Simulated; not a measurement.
## RbSr and its competing phases

The calculation used DFT PBE, scalar-relativistic, plane waves, PAW. All cells share a 420 eV cutoff and Γ-centred k meshes spaced at most about 0.3 Å⁻¹ (about 0.25 or finer for metals, 2π included). No spin polarisation.

Formation energies are uncorrected and refer to the elements' standard structures at the same level.

These are static total energies at zero pressure.

The competitors are the elements and 1 reference phase of this chemical system (from databases or known types: Rb3Sr), relaxed at the same level; other known phases may be missing.

The candidate was reached from: random cell.

```
CELL_PARAMETERS angstrom
4.37119 0.00000 0.00000
-2.18559 3.78556 0.00000
0.00000 0.00000 8.62009
ATOMIC_POSITIONS crystal
Rb 0.00000 0.00000 0.00000
Sr 0.00000 0.00000 0.50000
```

Question: Into what would it decompose?

Answer: Its formation energy is 0.219 eV/atom. The lowest competing mixture at this composition is this:

```tsv
phase	space group	source	share of atoms	ΔE_f (eV/atom)
Rb	-	element	0.5000	-0.0019
Sr	-	element	0.5000	0.000
```

The lowest database cell of Rb (-0.0019) lies slightly below the reference, hence the non-zero entry.

The mixture lies at -0.001 eV/atom, and the candidate lies 0.22 eV/atom above it. The candidate matches no cell in the subsets of the Crystallography Open Database and the Materials Project at hand. The margin is far too high for a likely synthesis.
